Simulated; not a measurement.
Given:

MgTe:
```cif
data_Mg2Te2
_chemical_formula_sum 'Mg2 Te2'
_space_group_name_H-M_alt 'P 1'
_space_group_IT_number 1
_cell_length_a 4.22507
_cell_length_b 4.22507
_cell_length_c 7.31689
_cell_angle_alpha 73.224
_cell_angle_beta 106.776
_cell_angle_gamma 119.993
loop_
_space_group_symop_operation_xyz
  'x, y, z'
loop_
_atom_site_label
_atom_site_type_symbol
_atom_site_fract_x
_atom_site_fract_y
_atom_site_fract_z
_atom_site_occupancy
Mg1 Mg 0.50000 0.00000 0.50000 1
Mg2 Mg 0.00000 0.50000 0.00000 1
Te1 Te 0.25013 0.25013 0.75000 1
Te2 Te 0.74987 0.74987 0.25000 1
```

This is the PBE-relaxed structure.

Question: All from DFT-PBE with PAW potentials, unless another level is named. Predict the band gap.

Answer: 0.44 eV (indirect).

Question: Next, the electron effective mass?

Answer: 0.17, 0.17, 0.45 mₑ (principal values).

Question: What about the formation energy from the elements (no fitted shifts)?

Answer: -79 kJ/mol of atoms.

Question: Predict the valence-band maximum.

Answer: on the Γ–C line, 20 % of the way from Γ.

Question: What about the weight of the conduction-edge state by species (Voronoi cells)?

Answer: Mg 77 %, Te 23 %.

Space group Fm-3m (rock salt). The cell is a constructed one: a structure type filled with these elements; the Crystallography Open Database copy checked does not list it. COD files the formula under space group No. 186, so this cell is another polymorph or a model. Its standing as an ambient phase is unchecked. Symmetry was held in the PBE relaxation; its stability against distortions is not shown here. The volume moved by -26 % from the start of the relaxation. Point labels and valley counts follow the cell and symmetry of the run, lower than the named group. The references are the lowest solids computed at this level, not always the standard phases. Scalar-relativistic: spin–orbit coupling is off unless named, which matters more the heavier the elements.

Potentials: the later of the program's two PAW sets.
